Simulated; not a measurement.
Input:

PbSe:
```yaml
crystal:
  lattice:
    - [0.00000, 3.05122, 3.05122]
    - [3.05122, 0.00000, 3.05122]
    - [3.05122, 3.05122, 0.00000]
  atoms:
    - { symbol: Se, position: [0.00000, 0.00000, 0.00000] }
    - { symbol: Pb, position: [0.50000, 0.50000, 0.50000] }
```

This is the PBEsol-relaxed structure.

Task: All from the unnamed program at the PBEsol level (PAW), unless another level is named. Give the electronic dielectric constant ε∞ (DFPT).

Result: 25.1.

Task: Predict the Born charges (a third of the trace).

Result: Se -4.84, Pb +4.84 e.

Space group Fm-3m (rock salt). Symmetry was held in the PBEsol relaxation. Spin–orbit coupling is left out wherever it is not named.

Potentials: the later of the program's two PAW sets.
